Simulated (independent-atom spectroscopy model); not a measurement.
# X-ray reflectivity of C / Ni / BaTiO₃ / Si

Calculated: specular X-ray reflectivity by Parratt recursion with Névot-Croce roughness and Henke factors; no beam divergence or background; θ is the grazing angle of incidence, not 2θ. Photon energy 10000 eV; layers from the top.

| layer | density (g/cm³) | thickness (nm) | roughness of its top (nm) |
| --- | --- | --- | --- |
| C | 2.18 | 13.5 | 0.4 |
| Ni | 8.84 | 23.9 | 0.34 |
| BaTiO₃ | 5.58 | 4.7 | 0.5 |
| Si | 2.33 | substrate | 0.17 |

(θ (°), log₁₀ R): (0.070, 0.00), (0.090, 0.00), (0.110, 0.00), (0.130, 0.00), (0.150, -0.01), (0.170, -0.01), (0.190, -0.02), (0.210, -0.04), (0.230, -0.08), (0.250, -0.13), (0.270, -0.17), (0.290, -0.18), (0.310, -0.22), (0.330, -0.32), (0.350, -0.61), (0.370, -0.92), (0.390, -1.07), (0.410, -1.37), (0.430, -1.75), (0.450, -1.96), (0.470, -1.94), (0.490, -1.82), (0.510, -1.73), (0.530, -1.76), (0.550, -1.97), (0.570, -2.23), (0.590, -2.18), (0.610, -2.06), (0.630, -2.13), (0.650, -2.44), (0.670, -3.03), (0.690, -4.26), (0.710, -3.24), (0.730, -2.64), (0.750, -2.39), (0.770, -2.41), (0.790, -2.72), (0.810, -3.33), (0.830, -3.02), (0.850, -2.68)

The reflectivity stays below one half from 0.33° on. Away from its ends the grid shows 4 minima deeper than 0.02 in log₁₀ R, and log₁₀ R is -2.7 at 0.85°.
